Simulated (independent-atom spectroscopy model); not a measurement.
Calculated for a thin film: kinematic factor at the mean atomic weight, Rutherford cross section in the laboratory frame with L'Ecuyer screening, area = atoms × cross section. Energy loss, isotope splitting and nuclear resonances are left out, resolution is ideal, and atoms about as light as the ion give no peak. Conditions: 1.5 MeV ⁴He ions, scattering angle 120°.

**Question.** Every element of the compound shows at least one peak. Which elements are present, and in what ratio?

```
energy (keV)  relative intensity
         202                 6.3
         528                17.6
         695               100.0
```

In this model the signal per atom, relative to the largest, is 0.0938 for the peak at 202, 0.529 for the peak at 528, 1.00 for the peak at 695.

**Answer.** Li₂CO₃. Assignments: 202 Li, 528 C, 695 O. Intensity over signal per atom gives Li 6.3/0.0938 ≈ 67, C 17.6/0.529 ≈ 33, O 100.0/1.00 ≈ 100, in the ratio 2 : 1 : 3.
